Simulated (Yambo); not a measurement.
Yambo input for a free-standing WS2 monolayer (symmetry P-6m2, slab cell 16.1 Å high) (a = b = 3.159 Å, c = 16.100 Å, α = β = 90.00°, γ = 120.00°), on norm-conserving PBE (Quantum ESPRESSO, 74 Ry, no spin-orbit coupling) wavefunctions on a 24×24×1 mesh:

```
rim_cut
optics
chi
dipoles
kernel
RandQpts= 1000000
RandGvec= 2 Ry
CUTGeo= "slab z"
FFTGvecs= 30 Ry
Chimod= "HARTREE"
NGsBlkXd= 2 Ry
% QpntsRXd
 1 | 1 |
%
% BndsRnXd
 2 | 38 |
%
GrFnTpXd= "R"
% EnRngeXd
 0.0 | 20.0 | eV
%
% DmRngeXd
 0.2 | 0.2 | eV
%
CGrdSpXd= 50
ETStpsXd= 161
% LongDrXd
 1.0 | 0.0 | 0.0 |
%
```

First lines of the file o-*.alpha_q1_inv_rpa_dyson:

```
Polarizability  ( -<<X>> ) @ Q(1):   1.00000000     0.00000000     0.00000000    [q->0 direction]
#
# Polarizability units: length
#
# [ X ] Hartree size     :   57
# [GEN] GF Energies     : Perdew, Burke & Ernzerhof(X)+Perdew, Burke & Ernzerhof(C)
# [GEN] Green`s Function     : Retarded
#
# [GEN] Gauge     : Length
# [GEN] [r,Vnl] included     : yes
#
#    E[1] [eV]     Im(alpha)     Re(alpha)     Im(alpha_o)     Re(alpha_o)
#
     0.000000     0.10027E-10     11.70748     -0.21197E-17     12.20825
     0.125000     0.044326     11.72104     0.046546     12.22248
     0.250000     0.089633     11.76202     0.094144     12.26550
     0.375000     0.136975     11.83129     0.143920     12.33825
     0.500000     0.187553     11.93039     0.197169     12.44234
     0.625000     0.242832     12.06158     0.255465     12.58025
     0.750000     0.304685     12.22809     0.320834     12.75540
     0.875000     0.375648     12.43431     0.396024     12.97252
     1.000000     0.459322     12.68621     0.484949     13.23805
     1.125000     0.561107     12.99196     0.593501     13.56080
     1.250000     0.689610     13.36276     0.731098     13.95290
     1.375000     0.859582     13.81413     0.913924     14.43117
     1.500000     1.098570     14.36699     1.172280     15.01830
     1.625000     1.462941     15.04450     1.568305     15.73930
     1.750000     2.071032     15.84013     2.232544     16.58595
     1.875000     3.079472     16.58312     3.336802     17.36726
     2.000000     4.405868     16.94393     4.782328     17.71483
     2.125000     5.486133     16.62188     5.921862     17.33246
     2.250000     5.782472     16.83895     6.268202     17.58665
     2.375000     6.804014     17.62106     7.452157     18.38834
     2.500000     8.135867     18.19625     8.985115     18.94031
     2.625000     10.06531     19.23190     11.30279     19.88856
     2.750000     13.88708     19.31198     15.58544     19.32949
     2.875000     17.26329     16.78953     18.69302     15.91605
     3.000000     19.19932     13.66445     20.01203     12.23101
     3.125000     20.24663     9.765834     20.04876     8.049977
     3.250000     19.00155     5.769465     17.80575     4.673800
     3.375000     16.46023     3.612759     15.05125     3.394162
     3.500000     14.20665     3.116636     12.96325     3.466955
     3.625000     12.64860     3.349815     11.62992     4.066857
     3.750000     11.82855     4.011287     11.04012     4.966015
```
(The file goes on to the top of the energy range; α is in bohr.) Convergence of the RPA response with its 24×24×1 mesh was not tested.

Geometry relaxed with PBE+D3(BJ).
